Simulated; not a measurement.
### Question
Monolayer VGe$_{2}$P$_{4}$ (MA2Z4 (prismatic core, outer Z over the empty site)-type, P-6m2 in the vacuum cell, 7 atoms) is relaxed with PBE in a plane-wave PAW code. What in-plane lattice and thickness result?

### Answer
a = 3.570 Å; 9.51 Å between the outermost nuclei.

Electronic character: at the border between metal and semiconductor (the ferromagnetic state shows a gap of 0.06 eV on a 12 × 12 k-mesh, about the smearing width of 0.05 eV, so the two can't be told apart here). Work function: 5.34 eV. Magnetic order: ferromagnetic. Net moment: 0.14 μB per atom.

The layer was typed in or built on a layer type; whether it exists free-standing was not checked. Symmetry was held in the PBE relaxation; its stability against distortions is not shown here. Spin order of the final state: ferromagnetic, chosen from 2 collinear starts compared on coarse meshes (ties went to the first, and starts can fall back to one state), not a proven ground state.

Potentials: the later of the program's two PAW sets.
